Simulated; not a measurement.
Li (9R (Sm type)), relaxed with LDA (plane waves, PAW): a = b = 2.994 Å, c = 21.973 Å, α = β = 90.00°, γ = 120.00°.

* **B₀ by P(V) fit (GPa)**: 15.0
* **highest Γ mode, no LO–TO term (cm⁻¹)**: 290

### Question
The same phase is relaxed and computed with r²SCAN in the same code. What are the cell and these values now?

### Answer
a = b = 3.095 Å, c = 22.758 Å, α = β = 90.00°, γ = 120.00°.

- B₀ by P(V) fit (GPa): 13.0
- highest Γ mode, no LO–TO term (cm⁻¹): 283

Not the usual ambient phase: Li, 9R (Sm type). All cells were relaxed under the symmetry of their starts (and spin orders); stability against distortions was not tested throughout.

Potentials: the earlier of the program's two PAW sets. The files were generated under PBE; for other functionals the program regenerates the frozen cores, and for LDA and PBEsol the local potential too.

The program is a plane-wave DFT code.
